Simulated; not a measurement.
Relaxed candidate structures of As:

**A**
```
CELL_PARAMETERS angstrom
      3.57814     0.00000     0.00000
     -1.78907     3.09876     0.00000
      0.00000     0.00000    10.01421
ATOMIC_POSITIONS crystal
  As 0.33333 0.66667 0.16377
  As 0.00000 0.00000 0.30038
  As 0.00000 0.00000 0.69962
  As 0.66667 0.33333 0.83623
```

**B**
```cif
data_As2
_chemical_formula_sum 'As2'
_space_group_name_H-M_alt 'P 1'
_space_group_IT_number 1
_cell_length_a 5.78090
_cell_length_b 5.78090
_cell_length_c 5.78090
_cell_angle_alpha 35.874
_cell_angle_beta 35.874
_cell_angle_gamma 35.874
loop_
_space_group_symop_operation_xyz
  'x, y, z'
loop_
_atom_site_label
_atom_site_type_symbol
_atom_site_fract_x
_atom_site_fract_y
_atom_site_fract_z
_atom_site_occupancy
As1 As 0.62424 0.62424 0.62424 1
As2 As 0.37576 0.37576 0.37576 1
```

**C**
```cif
data_As4
_chemical_formula_sum 'As4'
_space_group_name_H-M_alt 'P 1'
_space_group_IT_number 1
_cell_length_a 4.41583
_cell_length_b 4.41583
_cell_length_c 5.42445
_cell_angle_alpha 90.000
_cell_angle_beta 90.000
_cell_angle_gamma 120.000
loop_
_space_group_symop_operation_xyz
  'x, y, z'
loop_
_atom_site_label
_atom_site_type_symbol
_atom_site_fract_x
_atom_site_fract_y
_atom_site_fract_z
_atom_site_occupancy
As1 As 0.00000 0.00000 0.25000 1
As2 As 0.00000 0.00000 0.75000 1
As3 As 0.33333 0.66667 0.25000 1
As4 As 0.66667 0.33333 0.75000 1
```

Put the candidates in order of energy per atom, lowest first, for r2SCAN+rVV10 (plane waves to 500 eV, PAW, scalar-relativistic).

A (reference), B (+0.014 eV/atom), C (+0.46 eV/atom)

Which candidates are metallic at this level, and what gaps do the others have?

No gap: C. A: 0.33 eV (no spin-orbit coupling); B: 0.93 eV (no spin-orbit coupling).

The lowest structure calculated, Cmce, oS8, is not among these; it lies 0.03 eV/atom below the lowest of them. Each run could gain symmetry but not lose that of its start, so entries can be saddle points. All three candidates are hypothetical, generated cells: A and B are restacked arsenic layers, C is arsenic put in place of carbon. B shares the space group R-3m with grey arsenic but is not that phase: its layers are stacked differently and lie much farther apart. Static energies at zero pressure. Each cell has its own k-point mesh; energy differences are given only to the digits this allows. No spin polarisation in the result.
